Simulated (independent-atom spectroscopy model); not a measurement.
# X-ray reflectivity of LiNbO₃ / CaF₂ / MoS₂ / Sn / Si

Model calculation of the specular X-ray reflectivity by Parratt recursion with Névot-Croce roughness and Henke factors; no beam divergence or background; θ is the grazing angle of incidence, not 2θ. Photon energy 8047.8 eV; layers from the top.

```
 layer  density (g/cm³)  thickness (nm)  roughness of its top (nm)
LiNbO₃             4.34            35.7                       0.56
  CaF₂             2.99            45.6                        0.6
  MoS₂             4.98            2.88                       0.63
    Sn             6.77             1.7                       0.26
    Si             2.33       substrate                       0.25
```

(θ (°), log₁₀ R): (0.060, -0.01), (0.070, -0.01), (0.080, -0.01), (0.090, -0.01), (0.100, -0.01), (0.110, -0.01), (0.120, -0.02), (0.130, -0.02), (0.140, -0.02), (0.150, -0.02), (0.160, -0.02), (0.170, -0.02), (0.180, -0.03), (0.190, -0.03), (0.200, -0.03), (0.210, -0.04), (0.220, -0.04), (0.230, -0.04), (0.240, -0.05), (0.250, -0.06), (0.260, -0.07), (0.270, -0.09), (0.280, -0.13), (0.290, -0.19), (0.300, -0.36), (0.310, -1.01), (0.320, -0.72), (0.330, -0.98), (0.340, -0.98), (0.350, -0.71), (0.360, -0.95), (0.370, -2.30), (0.380, -1.29), (0.390, -1.14), (0.400, -1.76), (0.410, -1.78), (0.420, -1.13), (0.430, -1.10), (0.440, -1.56), (0.450, -3.26)

The reflectivity stays below one half from 0.3° on. Away from its ends the grid shows 4 minima deeper than 0.02 in log₁₀ R, and log₁₀ R is -3.3 at 0.45°.
